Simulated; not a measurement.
**Question.** NiO (nearly rock salt, space group No. 166) is relaxed with DFT-PBE with PAW potentials. What lattice parameters of the conventional cell result?

**Answer.** a = 2.971 Å, c = 7.229 Å.

These are the values of the symmetrised chemical cell, spins ignored. The antiferromagnetic order doubles it along c.

**Question.** Is it a metal or does it have a gap at this level?

**Answer.** A gap of 0.94 eV, indirect.

Space group R-3m (nearly rock salt). The cell lies within 0.08 Å of space group Fm-3m (rock salt), and the small rhombohedral distortion comes from the antiferromagnetic order. Symmetry was held in the PBE relaxation, as lowered by the spin order. Spin order of the final state: antiferromagnetic, chosen from 3 collinear starts compared on coarse meshes (ties went to the first, and starts can fall back to one state), not a proven ground state. Textbook magnetic order: antiferromagnetic. No Hubbard U is applied.

Potentials: the later of the program's two PAW sets.
